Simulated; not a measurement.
## AlCl3, first-principles data

AlCl3:
```
AlCl3
1.0
    2.92265     5.05828     0.00000
   -2.92265     5.05828     0.00000
   -1.89039     0.00000     5.68285
Al Cl
2 6
Direct
  0.16656   0.16656   0.00000
  0.83344   0.83344   0.00000
  0.78093   0.21907   0.76678
  0.21907   0.78093   0.23322
  0.92944   0.42522   0.23124
  0.07056   0.57478   0.76876
  0.42522   0.92944   0.76876
  0.57478   0.07056   0.23124
```

Space group C2/m (No. 12); conventional cell a = 5.8453 Å, b = 10.1166 Å, c = 5.9890 Å, α = γ = 90.00°, β = 108.40°.

Method: LDA in a plane-wave PAW code. Structure relaxed to zero pressure with the same functional. Other levels are named where they apply.

### Cell and energy

- Volume per atom = 21.00 Å³
- Density = 2.64 g/cm³
- Formation energy from the elements (no fitted shifts) = -1.56 eV/atom

### Electronic structure

- Band gap: 4.91 eV (indirect)
- Valence-band maximum: at Y (k = 0.500, 0.500, 0.000 in fractions of the reciprocal vectors)
- Conduction-band minimum: at L2 (k = 0.000, 0.500, 0.500 in fractions of the reciprocal vectors) (2 equivalent valleys)
- Smallest direct gap on the standard path: 5.00 eV
- Electron effective mass: 0.66, 0.84, 1.3 mₑ (principal values)
- Hole effective mass: 0.87, 1.4, 2.7 mₑ (principal values)

### Mechanics

Bulk modulus (Birch–Murnaghan fit): 18.4 GPa
Pressure derivative B′: 12.0
Elastic constants (relaxed ions, GPa): C11 = 76.8, C22 = 78.0, C33 = 26.2, C12 = 23.1, C13 = 5.1, C23 = 4.7, C44 = 5.1, C55 = 5.1, C66 = 27.0, C15 = 0.8, C25 = -1.3, C35 = -0.4, C46 = -1.3
Mechanical stability: stable (all eigenvalues of C positive)
Hill bulk and shear moduli: 23.4 and 13.3 GPa
Young's modulus: 33.6 GPa
Poisson's ratio: 0.26
Debye temperature from the elastic constants: 270 K

### Dielectric response

- Electronic dielectric constant ε∞ (DFPT): 3.44 (xx), 3.44 (yy), 3.07 (zz)
- Static dielectric constant ε0 (ions relaxed, cell fixed): 6.64 (xx), 6.64 (yy), 3.72 (zz)
- Born charges (a third of the trace): Al +2.85, Cl -0.95 e

### Phonons

- Highest zone-centre frequency (without LO–TO term): 453 cm^-1
- Zone-centre stability: no imaginary mode at Γ
- Dynamical stability on the path: stable (no imaginary branch)
- Zero-point energy: 42.9 meV/atom
- Vibrational entropy at 300 K: 27.5 J/(K·mol of atoms)

The first step of the workflow began from a Materials Project structure, measured or hypothetical; the Crystallography Open Database files this formula in space group No. 12, but the cells were not matched. Its standing as an ambient phase is unchecked. Symmetry was held in the LDA relaxation. A crystal of weakly bound layers computed without a dispersion correction: the cell and the soft elastic constants depend strongly on that. The references are the lowest solids computed at this level, not always the standard phases (solids in place of the gases).

Potentials: the earlier of the program's two PAW sets. The files were generated under PBE; for other functionals the program regenerates the frozen cores, and for LDA and PBEsol the local potential too.
